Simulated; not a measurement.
AlP (zinc blende)

```
AlP
1.0
    0.00000     2.73917     2.73917
    2.73917     0.00000     2.73917
    2.73917     2.73917     0.00000
P Al
1 1
Cartesian
  1.36958   1.36958   1.36958
  0.00000   0.00000   0.00000
```

The slice is a {111} plane (indices of the conventional cell) through the point (0.000, 0.000, 0.000) (fractional), spanned by u = [100] and v = [-1 2 0] in vectors of this cell: u (3.87 Å) and v (6.71 Å, at 90° to u). It covers one period; positions are fractions (u, v).

All values below come from r2SCAN (plane waves to 500 eV, PAW, scalar-relativistic). k mesh 10×10×10. These are valence fields of a PAW run, semicore shells included where kept as valence: close to a nucleus they are smooth pseudo fields. AlP was relaxed with its symmetry unable to fall. The PAW data are the program's earlier set.

### Question
Predict the map of the electron localisation function (ELF) on the slice.

### Answer
```
|xxx -+*+++++*+- xx|
|xx .:---:::---:. x|
|==--::... ...::--=|
|@%%*=:.     .:=*%%|
|@@@#+-.     .-+#@@|
|@@@%*=:     :=*%@@|
|@@@%#+-.   .-+#%@@|
|@@%%#*=:. .:=*#%%@|
|%%%%%#*-...-*#%%%%|
|##%%%%#+-:-+#%%%%#|
|##%@@@%*-:-*%@@@%#|
|#%@@@@@*-.-*@@@@@%|
|%%@@@@@+. .+@@@@@%|
|%%@@@@%:xxx:%@@@@%|
|%%%@@%+xxxxx+%@@%%|
|###%%*:xxxxx:*%%##|
|+++*+- xxxxx -+*++|
|::---:. xxx .:---:|
| ...::--===--::...|
|   .:=*%%@%%*=:.  |
|   .-+#@@@@@#+-.  |
|   :=*%@@@@@%*=:  |
|  .-+#%@@@@@%#+-. |
| .:=*#%%@@@%%#*=:.|
|..-*#%%%%%%%%%#*-.|
|:-+#%%%%###%%%%#+-|
|:-*%@@@%###%@@@%*-|
|.-*@@@@@%#%@@@@@*-|
| .+@@@@@%%%@@@@@+.|
|xx:%@@@@%%%@@@@%:x|
|xxx+%@@%%%%%@@%+xx|
|xxx:*%%#####%%*:xx|
```
Scale: ten equal steps from 0.03 (start of ' ') to 0.91 (end of '@'), in the order ' .:-=+*#%@'. Values: electron localisation function (ELF). The map has 18 points along u (one character each, u = 0 at the left) and 32 along v (v = 0 in the bottom row). Points within 0.5 Å of a nucleus are blanked (x), as the pseudised field means little there.
